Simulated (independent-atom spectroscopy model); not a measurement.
## X-ray reflectivity of WS₂ / Si

Calculated: specular X-ray reflectivity by Parratt recursion with Névot-Croce roughness and Henke factors; no beam divergence or background; θ is the grazing angle of incidence, not 2θ. Photon energy 6930.3 eV; layers from the top.

```
layer  density (g/cm³)  thickness (nm)  roughness of its top (nm)
  WS₂             6.62            37.5                       0.21
   Si             2.33       substrate                       0.82
```

(θ (°), log₁₀ R): (0.080, -0.02), (0.110, -0.02), (0.140, -0.03), (0.170, -0.04), (0.200, -0.04), (0.230, -0.05), (0.260, -0.06), (0.290, -0.08), (0.320, -0.10), (0.350, -0.14), (0.380, -0.23), (0.410, -0.58), (0.440, -0.73), (0.470, -1.18), (0.500, -1.23), (0.530, -1.23), (0.560, -1.75), (0.590, -1.70), (0.620, -1.57), (0.650, -1.89), (0.680, -2.28), (0.710, -1.96), (0.740, -1.96), (0.770, -2.35), (0.800, -2.57), (0.830, -2.26), (0.860, -2.27), (0.890, -2.64), (0.920, -2.86), (0.950, -2.55), (0.980, -2.53), (1.010, -2.83), (1.040, -3.11), (1.070, -2.85), (1.100, -2.76), (1.130, -2.97), (1.160, -3.30), (1.190, -3.14), (1.220, -2.98), (1.250, -3.10), (1.280, -3.41), (1.310, -3.41), (1.340, -3.22), (1.370, -3.24), (1.400, -3.48), (1.430, -3.63), (1.460, -3.46), (1.490, -3.40), (1.520, -3.55), (1.550, -3.76), (1.580, -3.70), (1.610, -3.59), (1.640, -3.65), (1.670, -3.84), (1.700, -3.89), (1.730, -3.78), (1.760, -3.77), (1.790, -3.90), (1.820, -4.03), (1.850, -3.98)

The reflectivity stays below one half from 0.41° on. Away from its ends the grid shows 11 minima deeper than 0.02 in log₁₀ R, and log₁₀ R is -4.0 at 1.85°.
